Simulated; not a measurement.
A run. Input:

Input:
```yaml
crystal:
  lattice:
    - [6.7361917685, 0.0, 0.0]
    - [-3.3680958843, 5.8337131963, 0.0]
    - [0.0, 0.0, 4.5706119486]
  atoms:
    - { symbol: La, position: [0.3333333333, 0.6666666667, 0.25] }
    - { symbol: La, position: [0.6666666667, 0.3333333333, 0.75] }
    - { symbol: Al, position: [0.8641598113, 0.7283196226, 0.25] }
    - { symbol: Al, position: [0.1358401887, 0.2716803774, 0.75] }
    - { symbol: Al, position: [0.1358401887, 0.8641598113, 0.75] }
    - { symbol: Al, position: [0.8641598113, 0.1358401887, 0.25] }
    - { symbol: Al, position: [0.2716803774, 0.1358401887, 0.25] }
    - { symbol: Al, position: [0.7283196226, 0.8641598113, 0.75] }
kpoints:
  mp_grid: { grid: [7, 7, 9] }
  band_path:
    path:
      - [[0.0, 0.0, 0.0], [0.5, 0.0, 0.0], [0.3333333333, 0.3333333333, 0.0], [0.0, 0.0, 0.0], [0.0, 0.0, 0.5], [0.5, 0.0, 0.5], [0.3333333333, 0.3333333333, 0.5], [0.0, 0.0, 0.5]]  # Γ-M-K-Γ-A-L-H-A
      - [[0.5, 0.0, 0.5], [0.5, 0.0, 0.0]]  # L-M
      - [[0.3333333333, 0.3333333333, 0.5], [0.3333333333, 0.3333333333, 0.0]]  # H-K
    npoints: 12
hamiltonian:
  xc: r2scan
  pseudopotentials: { kind: paw }
scf:
  n_extra_bands: 16
  convergence: { dr2_threshold: 0.0000000001 }
  occupations: { method: gaussian, width: 0.1 }
checkpoint: { write: metal.run }
output:
  forces: true
  stress: true
  eigenvalues: true
  cutoff_correction: 700 eV
  dos:
    e_range: [-15.0, 12.0]
    de: 0.05
    nscf_kmesh: { grid: [11, 11, 14] }
    projected: { site_lists: { cell: [Al, La] } }
```

Output (shortened):

```
La: projections on atomic orbitals take those of the free atom [Kr 4d10] 4f0 5s2 5p6 5d1 6s2, of charge +0.00 (hamiltonian.pseudopotentials.projection_atoms) …
Pseudopotential: La, paw, valence charge 11
Pseudopotential: Al, paw, valence charge 3
Functional definition: r2SCAN
Crystal: 8 atoms, lattice volume = 179.611 Å³
Basis set: ecut = 500 eV, 4553 PW (Γ), exchange–correlation on 200×200×144 points (64 copies of the dense FFT grid, shifted against one another)
Bands: 36, of which v1, the nominal top of the filled ones, is band 20 counted from 1 (19 counted from 0)
Symmetry: 24 space group operations
Space group: P63/mmc (ITA 194), of the structure as read, at distance tolerance 5.6e-5 Å
k-points: 40 of 441
SCF iter   1: F=—  HF=-15775.564615 eV  |F-HF|=—  |Δ(HF+E_count)|=         —  Δρ=5.28e-3  dr2=6.63e-2  dr2_τ=3.03e-2  ethr=1.77e-3  ⟨swp⟩=7.0  Hψ=7920  notcnv=0  defer=2
preconditioner: auto → Kerker (q_TF=auto, 2.124 Å⁻¹)
SCF iter   2: F=—  HF=-15775.703754 eV  |F-HF|=—  |Δ(HF+E_count)|=   1.39e-1  Δρ=3.14e-3  dr2=2.99e-2  dr2_τ=4.60e-4  ethr=1.66e-4  ⟨swp⟩=2.3  Hψ=2796  notcnv=0  defer=430
SCF iter   3: F=—  HF=-15775.698711 eV  |F-HF|=—  |Δ(HF+E_count)|=   5.04e-3  Δρ=4.68e-4  dr2=4.15e-4  dr2_τ=8.35e-5  ethr=7.48e-5  ⟨swp⟩=2.7  Hψ=1999  notcnv=0  defer=430
SCF iter   4: F=—  HF=-15775.698943 eV  |F-HF|=—  |Δ(HF+E_count)|=   2.32e-4  Δρ=2.31e-4  dr2=1.06e-4  dr2_τ=1.30e-6  ethr=1.04e-6  ⟨swp⟩=2.0  Hψ=2011  notcnv=0  defer=430
SCF iter   5: F=—  HF=-15775.698968 eV  |F-HF|=—  |Δ(HF+E_count)|=   2.45e-5  Δρ=3.86e-5  dr2=2.80e-6  dr2_τ=3.29e-8  ethr=2.64e-7  ⟨swp⟩=2.0  Hψ=1731  notcnv=0  defer=430
SCF iter   6: F=—  HF=-15775.698967 eV  |F-HF|=—  |Δ(HF+E_count)|=   5.74e-8  Δρ=1.03e-5  dr2=4.16e-7  dr2_τ=2.18e-9  ethr=7.00e-9  ⟨swp⟩=2.0  Hψ=2248  notcnv=0  defer=430
SCF iter   7: F=—  HF=-15775.698968 eV  |F-HF|=—  |Δ(HF+E_count)|=   3.31e-7  Δρ=2.24e-6  dr2=1.56e-8  dr2_τ=1.56e-10  ethr=1.04e-9  ⟨swp⟩=2.1  Hψ=1750  notcnv=0  defer=430
SCF iter   8: F=—  HF=-15775.698968 eV  |F-HF|=—  |Δ(HF+E_count)|=   1.13e-8  Δρ=5.70e-7  dr2=1.12e-9  dr2_τ=3.93e-12  ethr=3.90e-11  ⟨swp⟩=2.0  Hψ=1738  notcnv=0  defer=430
SCF iter  10: F=-15775.698968 eV  HF=-15775.698968 eV  |F-HF|=0.00e0  |Δ(HF+E_count)|=  2.00e-11  Δρ=2.13e-8  dr2=9.24e-13  dr2_τ=2.05e-14  ethr=1.00e-12  ⟨swp⟩=4.0  Hψ=3648  notcnv=0
SCF 1 converged in 10 iterations: F = -15775.698968 eV  dr2 = 9.24e-13
NSCF: frozen V_eff on 111 k-points
NSCF: frozen V_eff on 128 k-points
SCF converged after 10 iterations
Free energy (F): -15775.698968 eV
Harris-Foulkes:  -15775.698968 eV  (|F-HF|=0.00e0)
Internal energy: -15775.684530 eV  (E = F + TS)
E sigma→0 (E₀):  -15775.691749 eV
Entropy (-TS):   -0.014437 eV (-1.805 meV/atom)
Estimated correction to a cutoff of 700 eV: -0.004614 eV
Fermi energy:    8.379758 eV
--- Per-component energies (eV) ---
  E_band       = -80.450659
  E_kinetic    = 517.920334
  E_local      = -781.137163  (includes V_loc(G=0)·N_el)
  E_nonlocal   = 246.221313
  E_hartree    = 281.357948
  E_xc         = -482.677485
  E_vxc        = -503.847843  (∫ρ·V_xc dr)
  E_paw        = -13713.440110  (= ΣΔE_a)
  E_vpaw       = -145.290715  (= ΣTr[D̂ρ^β])
  E_aug_tail   = -0.000004  (compensation charges beyond the density's cutoff)
  E_vtau       = 22.967518  (kinetic-family band-sum trace: ∫τ·v_τ [+ j·A + Jᵃ·Aᵃ] dr)
  E_ewald      = -1843.705741
  E_core_change = -0.223623  (= ΣΔE_core)
  E_smearing   = -0.014437  (= −TS)
  E_closure    = 0.000000  (closes the sum)
  Σ components = -15775.698968   (vs F -15775.698968, Δ=0.00e0)
  [band-id]    e_kinetic+e_local+e_nonlocal+2·e_hartree+e_vxc+e_vpaw+e_augmentation_tail+e_vtau = -80.450664   (vs E_band -80.450659, Δ=-5.14e-6)
--- Forces (eV/Å), atoms counted from 1 ---
  atom   1  La     0.00000000     0.00000000     0.00000000
  atom   2  La     0.00000000     0.00000000     0.00000000
  atom   3  Al     0.00000000    -0.00113587     0.00000000
  atom   4  Al     0.00000000     0.00113587     0.00000000
  atom   5  Al     0.00098369    -0.00056793     0.00000000
  atom   6  Al    -0.00098369     0.00056793     0.00000000
  atom   7  Al     0.00098369     0.00056793     0.00000000
  atom   8  Al    -0.00098369    -0.00056793     0.00000000
  max |Σ_I F_I| component: 2.95e-17 eV/Å
--- Stress (GPa, compression-positive) ---
       -0.000555       0.000000       0.000000
        0.000000      -0.000555       0.000000
        0.000000       0.000000      -0.002977
  P = ⅓ Tr σ = -0.0014 GPa (-0.014 kbar)
--- Band table (eV; the first three rows and the last of 40) ---
  k-point 0: bands = ["-25.0567", "-25.0318", "-8.5140", "-8.5140", "-8.3638", "-8.3638", "-8.3602", "-8.2611", "-1.3539", "2.5304", "2.5304", "4.6803", "5.2608", "5.5897", "5.9946", "5.9946", "7.3768", "7.9500", "7.9500", "8.9205", "8.9205", "9.1345", …
  k-point 1: bands = ["-25.0552", "-25.0317", "-8.5067", "-8.5067", "-8.3781", "-8.3653", "-8.3653", "-8.2860", "-1.2537", "2.6002", "2.6002", "4.2695", "4.8138", "5.9176", "5.9176", "6.1936", "7.4016", "7.4016", "8.0146", "8.4410", "8.4410", "9.6613", …
  k-point 2: bands = ["-25.0509", "-25.0318", "-8.4864", "-8.4864", "-8.4219", "-8.3708", "-8.3708", "-8.3489", "-0.9578", "2.8092", "2.8092", "3.0750", "5.1944", "5.5797", "5.5797", "6.7288", "6.7978", "6.7978", "7.7704", "7.7704", "9.2589", "10.2092", …
  k-point 39: bands = ["-25.0377", "-25.0369", "-8.5546", "-8.5504", "-8.4461", "-8.4001", "-8.3493", "-8.3432", "0.4087", "1.1626", "3.2436", "3.3870", "4.1917", "4.2731", "6.3947", "6.5986", "6.9219", "7.1031", "7.7510", "7.8770", "8.7349", "9.2808", …
```

Cost: roughly 2.4 core-minutes on shared cores.

Space group P6_3/mmc. The workflow started from a Materials Project entry (that database holds measured and hypothetical structures alike); the Crystallography Open Database copy checked does not list it. Its standing as an ambient phase is unchecked. The r²SCAN relaxation kept the symmetry of its start; whether a distortion lowers the energy is not shown. Scalar-relativistic: spin–orbit coupling is off unless named, which matters more the heavier the elements.

Potentials: the later of the program's two PAW sets.

The program is a plane-wave DFT code.
